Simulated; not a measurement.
MoSi₂ (MoSi2 type, space group I4/mmm)

```yaml
crystal:
  lattice:
    - [-1.60850, 1.60850, 3.93661]
    - [1.60850, -1.60850, 3.93661]
    - [1.60850, 1.60850, -3.93661]
  atoms:
    - { symbol: Mo, position: [0.00000, 0.00000, 0.00000] }
    - { symbol: Si, position: [0.33511, 0.33511, 0.00000] }
    - { symbol: Si, position: [0.66489, 0.66489, 0.00000] }
```

Two-dimensional scan of atom 1 (Mo, nearest neighbour Si at 2.619 Å; its periodic images, 3.2 Å or more away, move with it): u runs along (1.000, 0.000, 0.000), v along (0.000, 0.000, 1.000) (Cartesian). Cell and other atoms are fixed.

Level of theory: PBE (plane waves to 420 eV, PAW, scalar-relativistic). k mesh 16×16×16 (Γ-centred), Fermi-Dirac smearing 0.05 eV. Energies are smeared free energies. With partly filled bands, energies and forces of such displacements shift with the k mesh and the smearing. MoSi2 is run without spin polarisation. MoSi2 was relaxed with its symmetry unable to fall. The PAW data are the program's earlier set. ΔE is measured from the undisplaced structure. Axes are in Å.

The scan covers u from -0.390 to 0.390 Å in 5 points and v from -0.390 to 0.390 Å in 5 points.

### Question
In which direction of the plane is the atom held most weakly?

### Answer
Along u.

### Question
Is the undisplaced position a minimum, a maximum or a saddle of this map?

### Answer
A minimum.

### Question
What are the two principal curvatures of the energy at the centre?

### Answer
9.3 and 12.3 eV/Å².

(A displaced cell: forces are minus the slopes of the energy, force constants its curvatures, and phonons follow from these.)
